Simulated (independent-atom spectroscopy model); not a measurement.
X-ray reflectivity of Ir / Ag / SiO₂

Simulated: specular X-ray reflectivity by Parratt recursion with Névot-Croce roughness and Henke factors; no beam divergence or background; θ is the grazing angle of incidence, not 2θ. Photon energy 8047.8 eV; layers from the top.

```csv
layer,density (g/cm³),thickness (nm),roughness of its top (nm)
Ir,21.57,5.34,0.66
Ag,9.89,2.31,0.53
SiO₂,2.2,substrate,0.34
```

(θ (°), log₁₀ R): (0.100, -0.02), (0.150, -0.02), (0.200, -0.03), (0.250, -0.05), (0.300, -0.06), (0.350, -0.09), (0.400, -0.11), (0.450, -0.16), (0.500, -0.21), (0.550, -0.30), (0.600, -0.44), (0.650, -0.62), (0.700, -0.88), (0.750, -1.20), (0.800, -1.57), (0.850, -1.94), (0.900, -2.20), (0.950, -2.32), (1.000, -2.40), (1.050, -2.51), (1.100, -2.68), (1.150, -2.87), (1.200, -3.03), (1.250, -3.07), (1.300, -3.01), (1.350, -2.94), (1.400, -2.91), (1.450, -2.93), (1.500, -2.99), (1.550, -3.12), (1.600, -3.30), (1.650, -3.57), (1.700, -3.93), (1.750, -4.42), (1.800, -4.66), (1.850, -4.36), (1.900, -4.10), (1.950, -3.96), (2.000, -3.91), (2.050, -3.92), (2.100, -3.98), (2.150, -4.10), (2.200, -4.27), (2.250, -4.49), (2.300, -4.77), (2.350, -5.09), (2.400, -5.35), (2.450, -5.42), (2.500, -5.34), (2.550, -5.27)

The reflectivity stays below one half from 0.55° on. Away from its ends the grid shows 3 minima deeper than 0.02 in log₁₀ R, and log₁₀ R is -5.3 at 2.55°.
